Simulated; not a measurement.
As$_{2}$Pt in space group Pa-3 (No. 205; Pt on 4a, As on 8c) at seven volumes, HSE06 in a plane-wave PAW code, atoms relaxed in a fixed cubic cell at each. One row is withheld.

```
V (Å³/atom)  P (GPa)
-----------  -------
16.213             ?
16.748         11.65
17.282          5.31
17.817          0.02
18.351         -4.39
18.886         -8.06
19.420        -11.11
```

Problem. Fit the shown pressures and predict the withheld one.

Solution. Third-order Birch–Murnaghan: P = (3/2)B₀(x^(7/2) − x^(5/2))[1 + (3/4)(B′ − 4)(x − 1)] with x = (V₀/V)^(2/3). Least squares on the six rows gives V₀ = 17.819 Å³/atom, B₀ = 160.6 GPa, B′ = 5.08. At V = 16.213, x = 1.0650 and P = 19.29 GPa. The run itself gave 19.23 GPa.

The cell was relaxed with HSE06 under the symmetry of its start. No spin polarisation was allowed. Scalar-relativistic: spin–orbit coupling is off unless named, which matters more the heavier the elements.

Potentials: the later of the program's two PAW sets.
